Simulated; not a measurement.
**What DFT gives for YIr$_{2}$**

```
Ir Y
1.0
     0.00000    3.82535    3.82535
     3.82535    0.00000    3.82535
     3.82535    3.82535    0.00000
Ir Y
4 2
Direct
  0.62500 0.62500 0.62500
  0.12500 0.62500 0.62500
  0.62500 0.62500 0.12500
  0.62500 0.12500 0.62500
  0.00000 0.00000 0.00000
  0.25000 0.25000 0.25000
```

Single point with r2SCAN, no spin polarisation. Cutoff 500 eV, PAW datasets, 8×8×8 Γ-centred k mesh, fermi-dirac filling (width 0.115 eV).

(1) Which element gives electrons and which takes them?

(2) What do density and ELF say about some of the short contacts?

(3) What does the stress say?

(4) What happens at the Fermi level?

Origin: a known structure type with other elements, at an estimated volume, so it need not be a known compound.

## Answers

(1) Bader charges in e: Y +1.76, Ir -0.88. In the mean Y gives up most and Ir takes most.

(2) Ir–Ir at 2.70 Å: least valence density 0.45 e/Å³ and ELF 0.36 there. Ir–Y at 3.17 Å: least valence density 0.17 e/Å³ and ELF 0.13 there. Y–Y at 3.31 Å: least valence density 0.08 e/Å³ and ELF 0.04 there. These are pseudo-fields; inside the PAW spheres they differ from the all-electron ones.

(3) The pressure is -8.3 GPa (compression positive), so with the atoms held at these fractions the cell would first shrink.

(4) It is a metal, with about 3.7 states/eV a cell as the mean within 0.25 eV of the Fermi level, mostly Ir d (73 %) and Y d (19 %).

The run behind this (6 atoms in its input) took 75 s of wall time on one thread (processor not recorded). The program was a development build.
